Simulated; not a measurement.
An acoustic mirror alternates quarter-wave layers of high and low impedance; the larger the ratio, the fewer layers.

The yardstick is bcc Mo. Each row is paired with the reference. Frequency 6 GHz, 3 pairs, polycrystalline averages.

Levels of theory: density: PBE, relaxed cell; longitudinal speed: PBE, elastic tensor, Hill average.

Runs started from generated or typed cells of the structure named: bcc Mo; CsCl. Spin–orbit coupling is left out unless named.

| crystal | density (g/cm³) | v_l (km/s) |
|---|---|---|
| bcc Mo, reference | 10.09 | 6.43 |
| PbTe (rock salt) | 7.85 | 3.00 |
| CsCl (CsCl type) | 3.76 | 2.54 |
| AgI (wurtzite) | 5.35 | 2.52 |
| SrO (rock salt) | 4.91 | 5.68 |
| TiN (rock salt) | 5.37 | 9.90 |

Working rules: Z = ρ v_l; layer = v_l/4f; ratio = larger Z over smaller Z; isolation ≈ 20 × 3 × log₁₀(ratio), up to a constant set by the substrate.

Question: From the table, find impedance, quarter wave, impedance ratio and isolation for TiN.

Answer: 
- Z = 5.37 × 9.90 = 53.16 MRayl
- quarter wave: 9.90 km/s/(4 × 6 GHz) = 413 nm
- impedance ratio: larger of 53.16/64.88 and its inverse = 1.220
- isolation: 20 × 3 × log₁₀(1.220) = 5 dB

Question: Rank all rows by impedance ratio, highest first.

Answer: The same steps for every row:

```csv
crystal,impedance (MRayl),quarter wave (nm),impedance ratio,isolation (dB)
"bcc Mo, reference",64.88,268,1.000,0
PbTe (rock salt),23.55,125,2.755,26
CsCl (CsCl type),9.55,106,6.794,50
AgI (wurtzite),13.48,105,4.813,41
SrO (rock salt),27.89,237,2.326,22
TiN (rock salt),53.16,413,1.220,5
```

By impedance ratio (highest first): CsCl (6.794 ± 0.43), AgI (4.813 ± 0.31), PbTe (2.755 ± 0.18), SrO (2.326 ± 0.15), TiN (1.220 ± 0.078). The ± follows from allowances picked for this note (density 4 %, longitudinal speed 5 %), carried to first order and added in quadrature, each row's own inputs moving alone; ≈ joins neighbours closer than their two ± added in quadrature.

Sputtered films are textured or amorphous and softer than these crystals; shear waves need a mirror of their own. Where several phases of a formula are at hand, those over 0.1 eV/atom above the lowest were not drawn (by r²SCAN where it compared them, else by the largest value; a layered or molecular lowest phase counts only with a dispersion term); other phases could lie lower still. Rows are a sample by related chemistry or structure, familiar materials first, kept where one row at least reaches a ratio of 2.5. Limits of the draw: impedance over 8 MRayl; for moduli and speeds, an anisotropy index under 2.5, no layered crystals; no unfamiliar magnets, and cubic perovskites only if shown or known to be stable. As a rule kept out of such tables: 4f compounds, open-shell compounds run without a Hubbard term, cells found unstable in the tests at hand, cells close to a higher symmetry, and runs set to a pressure or over 12 % in volume from the crystal's fullest run.
